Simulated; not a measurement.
Two-dimensional V2OTe2, first-principles data

V₂OTe₂:
```xyz
5
Lattice="3.9477 0.0000 0.0000 0.0000 3.9477 0.0000 0.0000 0.0000 34.0000" Properties=species:S:1:pos:R:3 pbc="T T F"
O      0.0000     0.0000    17.0000
V      1.9738     0.0000    17.0000
V      0.0000     1.9738    17.0000
Te     1.9738     1.9738    18.9604
Te     1.9738     1.9738    15.0396
```
The run is spin-polarised; directions of the spins, atom by atom: 0 ↑ ↓ 0 0.
The layer is periodic in x and y and isolated along z.

Method: r²SCAN+D4 (plane waves, PAW). Lattice and atoms are relaxed at this level; other levels are named.

### Structure

In-plane lattice: a = 3.948 Å
Distance between the outermost nuclei: 3.92 Å

### Electronic structure

Electronic character: metallic
Work function: 5.10 eV

### Magnetism

- Magnetic order = antiferromagnetic
- Net moment = 0.00 μB per atom

### Charges

* **Bader charges**: O -1.29, V +1.34, Te -0.69 e

Space group P4/mmm (V2Se2O-type). The layer was typed in or built on a layer type; whether it exists free-standing was not checked. Symmetry was held in the r²SCAN+D4 relaxation, as lowered by the spin order; whether a distortion lowers the energy is not shown. Spin order of the final state: antiferromagnetic, chosen from 3 collinear starts compared on coarse meshes (ties went to the first, and starts can fall back to one state), not a proven ground state. Other orbital occupations within this spin state were not tried. No Hubbard U is applied. The compound may be a true metal, but semilocal functionals without U, or a wrong spin order, can also close a gap. Scalar-relativistic: spin–orbit coupling is off unless named, which matters more the heavier the elements.

Potentials: the later of the program's two PAW sets.
